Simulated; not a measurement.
With r²SCAN in a plane-wave PAW code, ZnGe2O in the trigonal phase (R3m; Zn on 3a, O on 3a, Ge on 3a, Ge on 3a) relaxes to a = 3.660 Å, c = 18.443 Å. O has 4 nearest neighbours from 2.00 Å (tetrahedral). Against the elements it lies at -0.12 eV/atom, with no fitted shifts.

Electronic character: metallic (no gap).

Bader charges are Zn +0.46, O -1.21, Ge -0.19 to +0.94 e.

The start of the workflow was typed in or built on a structure type; neither database checked (COD, Materials Project) lists it. Whether it is the stable phase at ambient conditions was not checked. The cell was relaxed with r²SCAN under the symmetry of its start; its stability against distortions is not shown here. The volume moved by 23 % from the start of the relaxation. The references are the lowest solids computed at this level, not always the standard phases (solids in place of the gases). Scalar-relativistic: spin–orbit coupling is off unless named, which matters more the heavier the elements.

Potentials: the earlier of the program's two PAW sets. The files were generated under PBE; for other functionals the program regenerates the frozen cores, and for LDA and PBEsol the local potential too.
